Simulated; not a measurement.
LiTaO$_{3}$ in space group R3c (No. 161; Li on 6a, Ta on 6a, O on 18b) at seven volumes, the unnamed program at the r²SCAN level (PAW), shape and atoms relaxed at each. One row is withheld.

```csv
V (Å³/atom),P (GPa),gap on the k-mesh (eV)
9.566,15.41,4.69
9.881,?,?
10.197,4.35,4.46
10.512,-0.01,4.36
10.827,-3.61,4.28
11.143,-6.47,4.23
11.458,-8.49,4.18
```

**Question.** Fit the shown pressures and predict the withheld one.

**Answer.** P = (3/2)B₀(x^(7/2) − x^(5/2))[1 + (3/4)(B′ − 4)(x − 1)] with x = (V₀/V)^(2/3). Least squares on the six rows gives V₀ = 10.510 Å³/atom, B₀ = 127 GPa, B′ = 5.48. At V = 9.881, x = 1.0420 and P = 9.28 GPa. The run itself gave 9.46 GPa.

**Question.** Do the same for the gap.

**Answer.** A parabola in y = ln(V/V₀) gives E_g = 4.36 + (-2.8)y + (8)y² eV; at y = -0.0617 that is 4.56 eV. The run gave 4.59 eV.

Symmetry was held in the r²SCAN relaxation; of distortions, only those at the zone centre were tested. No spin polarisation was allowed. Spin–orbit coupling is left out wherever it is not named.

Potentials: the later of the program's two PAW sets.
